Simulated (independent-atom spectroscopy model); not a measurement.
# Ba₄CeMn₃O₁₂: electron backscattering and penetration

Material: Ba₄CeMn₃O₁₂, density 5.934 g/cm³ (from a DFT-relaxed cell). Monte Carlo simulation with 6000 electron tracks, free-atom Dirac elastic cross sections and the Joy-Luo stopping power; no straggling, secondaries or channelling.

Input settings:

```yaml
task: "sem"
elements: ["Ba", "Ce", "Mn", "O"]
counts: [4, 1, 3, 12]
density: 5.934   # g/cm^3
beam_energy: [5, 7, 30]   # keV
tilt: 60   # deg
```

Beam tilt 60° from the normal.

```
beam (keV)  backscatter coefficient  mean exit energy / beam energy  depth holding 99 % of tracks (nm)  median deposition depth (nm)  radius holding 90 % of exits (nm)
         5                     0.51                            0.76                                160                            38                                 94
         7                     0.51                            0.77                                260                            65                                160
        30                     0.54                            0.80                               2800                           740                               1600
```

Run: 0.92 s of CPU time on 1 thread of Intel(R) Xeon(R) Processor @ 2.60GHz (shared host), peak memory 0.87 GiB.
